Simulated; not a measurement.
A plane-wave DFT run (scalar-relativistic PAW potentials unless the input names others): input and command.

```yaml
crystal:
  lattice:
    - [4.04019296, 0.0, 0.0]
    - [0.0, 4.04019296, 0.0]
    - [0.0, 0.0, 4.04019296]
  atoms:
    - { symbol: Zr, position: [0.25, 0.25, 0.25] }
    - { symbol: Zr, position: [0.25, 0.75, 0.75] }
    - { symbol: Zr, position: [0.75, 0.75, 0.25] }
    - { symbol: Zr, position: [0.75, 0.25, 0.75] }
    - { symbol: B, position: [0.0, 0.0, 0.0] }
    - { symbol: B, position: [0.5, 0.5, 0.5] }
basis:
  ecutwfc: 420
kpoints:
  mp_grid: { grid: [8, 8, 8] }
hamiltonian:
  xc: pbe
scf:
  occupations: { method: gaussian, width: 0.1 }
  max_iter: 75
output:
  forces: true
  eigenvalues: true
  stress: true
```

```bash
dft run input.yaml --threads 1 --pin off --max-ram 2560MiB --backend cpu --events-out ev --progress --plain --runs-dir out
```

Abridged log:
```
Pseudopotentials: kind: paw
Pseudopotential: Zr, paw, valence charge 12, recommended cutoff 420 eV (normal)
Pseudopotential: B, paw, valence charge 3, recommended cutoff 420 eV (normal)
Functional definition: PBE
Crystal: 6 atoms, lattice volume = 65.949 Å³
Basis set: ecut = 420 eV, 1309 PW (Γ), exchange–correlation on 60×60×60 points (8 copies of the dense FFT grid, shifted against one another)
Bands: 33, of which v1, the nominal top of the filled ones, is band 27 counted from 1 (26 counted from 0)
Symmetry: 48 space group operations
Space group: Pn-3m (ITA 224), of the structure as read, at distance tolerance 4.0e-5 Å
k-points: 35 of 512
Initial density: superposition of atomic densities (neutral atoms: chi_scale 0, normalization atom), corrected by the library's trained network
Initial wavefunctions: pseudopotential atomic-orbital guess
Functional: x = pbe(κ = 0.804, μ = 0.21951497), c = pbe(β = 0.06672455)
SCF iter   1: F=—  HF=-17021.756313 eV  |F-HF|=—  |Δ(HF+E_count)|=         —  Δρ=1.34e-2  dr2=1.26e-1  ethr=1.77e-3  ⟨swp⟩=6.0  Hψ=4744  notcnv=0
SCF iter   2: F=—  HF=-17021.744697 eV  |F-HF|=—  |Δ(HF+E_count)|=   1.16e-2  Δρ=7.00e-3  dr2=3.07e-2  ethr=2.33e-4  ⟨swp⟩=1.9  Hψ=1630  notcnv=0
SCF iter   3: F=—  HF=-17021.745643 eV  |F-HF|=—  |Δ(HF+E_count)|=   9.46e-4  Δρ=1.04e-3  dr2=5.57e-4  ethr=5.68e-5  ⟨swp⟩=2.0  Hψ=1511  notcnv=0
SCF iter   4: F=—  HF=-17021.745572 eV  |F-HF|=—  |Δ(HF+E_count)|=   7.08e-5  Δρ=1.87e-4  dr2=1.56e-5  ethr=1.03e-6  ⟨swp⟩=2.6  Hψ=1919  notcnv=0
SCF iter   5: F=—  HF=-17021.745565 eV  |F-HF|=—  |Δ(HF+E_count)|=   7.57e-6  Δρ=2.26e-5  dr2=2.38e-7  ethr=2.89e-8  ⟨swp⟩=2.0  Hψ=1948  notcnv=0  defer=2
SCF iter   6: F=-17021.745565 eV  HF=-17021.745565 eV  |F-HF|=2.51e-10  |Δ(HF+E_count)|=   4.04e-8  Δρ=2.62e-6  dr2=2.71e-9  ethr=1.85e-10  ⟨swp⟩=10.0  Hψ=5121  notcnv=0
SCF 1 converged in 6 iterations: F = -17021.745565 eV  dr2 = 2.71e-9
SCF converged after 6 iterations
Free energy (F): -17021.745565 eV
Harris-Foulkes:  -17021.745565 eV  (|F-HF|=2.51e-10)
Internal energy: -17021.734705 eV  (E = F + TS)
E sigma→0 (E₀):  -17021.740135 eV
Entropy (-TS):   -0.010860 eV (-1.810 meV/atom)
Fermi energy:    22.385959 eV
--- Forces (eV/Å), atoms counted from 1 ---
  atom   1  Zr     0.00000000     0.00000000     0.00000000
  atom   2  Zr     0.00000000     0.00000000     0.00000000
  atom   3  Zr     0.00000000     0.00000000     0.00000000
  atom   4  Zr     0.00000000     0.00000000     0.00000000
  atom   5  B      0.00000000     0.00000000     0.00000000
  atom   6  B      0.00000000     0.00000000     0.00000000
--- Stress (GPa, compression-positive) ---
      178.781131       0.000000       0.000000
        0.000000     178.781131       0.000000
        0.000000       0.000000     178.781131
  P = ⅓ Tr σ = 178.7811 GPa (1787.811 kbar)
```

Problem. The run was meant for a cell not far from equilibrium. What should be changed?

Solution. The fault is a lattice far too small (lattice vectors times 0.800). Setting it back cures it. The run converged all the same, with an energy at zero smearing 3.8 eV/atom above the reference's, pressure 178.78 GPa, largest force 0.000 eV/Å, no gap on the mesh, so convergence alone doesn't show that an input is right. A reference run of the cell with lattice vectors 5.0502 0.0000 0.0000; 0.0000 5.0502 0.0000; 0.0000 0.0000 5.0502 Å and the atoms in their places converged, and the end of its own relaxation has pressure 0.02 GPa, largest force 0.000 eV/Å, no gap on the mesh.

Of two timed runs behind this (inputs of 6 atoms), the shorter took 8.7 s of wall time and the longer 40 s, on one thread (processor not recorded). For example: PBE cell relaxation, 40 s. The program was a development build.
